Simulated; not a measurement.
According to the unnamed program at the r²SCAN level (PAW), BaSrTi$_{2}$O$_{6}$ in the cubic phase (Fm-3m; Sr on 4a, Ti on 8c, O on 24d, Ba on 4b) relaxes to a = 7.905 Å. Sr has 12 nearest neighbours from 2.79 Å (cuboctahedral); Ti has 6 nearest neighbours from 1.98 Å (octahedral); Ba has 12 nearest neighbours from 2.79 Å (cuboctahedral). Its formation energy from the elements is -3.39 eV/atom, with no fitted shifts.

The Kohn–Sham gap is 2.21 eV (direct). The valence maximum lies at Γ and the conduction minimum at Γ. HSE06 on the same cell gives 3.27 eV. Gap from r²SCAN with spin–orbit coupling: 2.20 eV. The magnetic state found is non-magnetic (starting moments vanished).

An equation-of-state fit gives a bulk modulus of 185 GPa. The relaxed-ion elastic constants in GPa are C11 = 332, C12 = 111, C44 = 128. The elastic constants imply a Debye temperature near 662 K. Bader charges are Sr +1.64, Ti +2.33, O -1.31, Ba +1.57 e.

The start of the workflow was typed in or built on a structure type; neither database checked (COD, Materials Project) lists it. Whether it is the stable phase at ambient conditions was not checked. The r²SCAN relaxation kept the symmetry of its start; its stability against distortions is not shown here. The workflow began spin-polarised and lost its moments. The references are the lowest solids computed at this level, not always the standard phases (solids in place of the gases). Scalar-relativistic: spin–orbit coupling is off unless named, which matters more the heavier the elements.

Potentials: the later of the program's two PAW sets.
